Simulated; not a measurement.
# Cm (hcp)

Level of theory: DFT, r²SCAN, scalar-relativistic, collinear spin; plane waves to 500 eV with PAW datasets, 14×14×8 k-mesh, Gaussian smearing of 0.05 eV. The datasets are the program's generated set soft_2.

```
CELL_PARAMETERS angstrom
3.62428 0.00000 0.00000
-1.81214 3.13871 0.00000
0.00000 0.00000 5.87206
ATOMIC_POSITIONS crystal
Cm 0.33333 0.66667 0.75000
Cm 0.66667 0.33333 0.25000
```

At room temperature and ambient pressure Cm is dhcp.

The geometry is fixed. Moments are started on Cm in several ways. Signs follow the order of those atoms. q is the propagation vector of an order in a doubled cell, in units of this cell's reciprocal vectors; doubled cells take an equivalent mesh or are counted from a ferromagnetic run in the same cell, unless said otherwise. Energies count from the first row, the state in which the cell was relaxed.

The starts:
- ferromagnetic
- no spin polarisation
- antiferromagnetic in the cell, signs +-
- antiparallel, q = (0, 0, 1/2), signs ++--
- antiparallel, q = (0, 1/2, 0), signs ++--

**Question.** Which start ends lowest?

**Answer.** Lowest: antiferromagnetic in the cell, signs +-.

| start | largest typed moment (μB) | ΔE (meV/atom) | gap on the mesh (eV) | P (GPa) | final spin moments (μB) |
| --- | --- | --- | --- | --- | --- |
| ferromagnetic | 8.16 | 0.0 | metal | 0.0 | Cm 7.42 |
| no spin polarisation | 0.00 | 5353.4 | metal | -4.8 | none |
| antiferromagnetic in the cell, signs +- | 7.00 | -36.6 | metal | -2.2 | Cm 7.32, -7.32 |
| antiparallel, q = (0, 0, 1/2), signs ++-- | 7.00 | 0.9 | metal | -0.4 | Cm 7.39, -7.39 |
| antiparallel, q = (0, 1/2, 0), signs ++-- | 7.00 | -21.9 | metal | -1.9 | Cm 7.30, -7.30 |

The program noted a lower state or an instability beside: ferromagnetic; antiparallel, q = (0, 0, 1/2), signs ++--; antiparallel, q = (0, 1/2, 0), signs ++--. The lower rows of the table may be what it saw.

The doubled cells keep the moments of one cell parallel, so none builds on the lowest order.

The row without spin polarisation prices the pairing of the open shell's electrons, not a magnetic ordering energy.

Only orders that fit these small cells were tried, so the real crystal's order may be another.

Without a U the 5f levels of Cm lie too near the Fermi level, so their share of the states there, and what hangs on it, is overstated. Scalar-relativistic only: spin–orbit splittings of the heavy atoms' levels are missing. Site moments are of spin, integrated over atomic spheres.

The state of the open shells isn't shown to be the lowest.

Cost: 7 of the runs behind this (inputs of 2 to 4 atoms) took 73 s to 4 min of wall time each (median 2.6 min), on 2 threads (processor not recorded). Of these: r2SCAN fixed-volume relaxation (2 atoms), 1.9 min; r2SCAN single point (5 runs, 2 to 4 atoms), 73 s to 4 min each. This isn't a like-for-like benchmark. The program was a development build.
